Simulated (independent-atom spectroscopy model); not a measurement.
**X-ray reflectivity of Zr / SrTiO₃**

Model calculation of the specular X-ray reflectivity by Parratt recursion with Névot-Croce roughness and Henke factors; no beam divergence or background; θ is the grazing angle of incidence, not 2θ. Photon energy 10000 eV; layers from the top.

```
 layer  density (g/cm³)  thickness (nm)  roughness of its top (nm)
    Zr             6.37            2.25                       0.75
SrTiO₃             5.12       substrate                        0.2
```

```tsv
θ (°)	log₁₀ R
0.1	-0.01
0.15	-0.02
0.2	-0.04
0.25	-0.16
0.3	-1.04
0.35	-1.46
0.4	-1.76
0.45	-2.02
0.5	-2.23
0.55	-2.43
0.6	-2.61
0.65	-2.78
0.7	-2.95
0.75	-3.11
0.8	-3.27
0.85	-3.43
0.9	-3.59
0.95	-3.76
1	-3.93
1.05	-4.11
1.1	-4.29
1.15	-4.48
1.2	-4.69
1.25	-4.91
1.3	-5.15
1.35	-5.41
1.4	-5.72
1.45	-6.08
1.5	-6.53
1.55	-7.13
1.6	-7.49
1.65	-7.11
1.7	-6.81
1.75	-6.64
1.8	-6.54
1.85	-6.48
1.9	-6.45
1.95	-6.45
2	-6.46
2.05	-6.49
2.1	-6.53
2.15	-6.57
2.2	-6.62
2.25	-6.68
2.3	-6.73
2.35	-6.79
2.4	-6.85
2.45	-6.91
2.5	-6.97
2.55	-7.03
```

The reflectivity stays below one half from 0.3° on. Away from its ends the grid shows 1 minimum deeper than 0.02 in log₁₀ R, and log₁₀ R is -7.0 at 2.55°.
